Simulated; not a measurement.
HgSe:
```xyz
2
Lattice="0.0000 3.0893 3.0893 3.0893 0.0000 3.0893 3.0893 3.0893 0.0000" Properties=species:S:1:pos:R:3 pbc="T T T"
Se     1.5447     1.5447     1.5447
Hg     0.0000     0.0000     0.0000
```

Relaxed with HSE06. Special points in fractions of this cell's reciprocal vectors: Γ (0.000, 0.000, 0.000); X (0.500, 0.000, 0.500); U (0.625, 0.250, 0.625); K (0.375, 0.375, 0.750); L (0.500, 0.500, 0.500); W (0.500, 0.250, 0.750).

Question: List the band energies nearest the Fermi level at these points for DFT-HSE06 with PAW potentials.

Answer: In eV from the Fermi level; about four levels below and three above (degenerate sets whole), none deeper than 8.9 eV; points with the same levels are listed once.

```csv
k,below,above
Γ,-0.26 -0.02 -0.02 -0.02,6.45 6.45 6.45
X,-6.91 -5.26 -2.30 -2.30,3.59 3.82 9.38
U,-6.77 -5.34 -2.89 -1.88,3.76 5.36 8.82
L,-6.97 -5.55 -0.98 -0.98,1.91 7.20 7.20
W,-6.70 -5.37 -2.68 -2.48,4.49 5.97 7.03
```

Space group F-43m (zinc blende). Symmetry was held in the HSE06 relaxation. The hybrid run (7×7×7 k-mesh) found no gap: the valence and conduction bands touch in the threefold level at Γ, which lies at the Fermi level to within the smearing (0.05 eV). Spin–orbit coupling is left out wherever it is not named.

Potentials: the later of the program's two PAW sets.
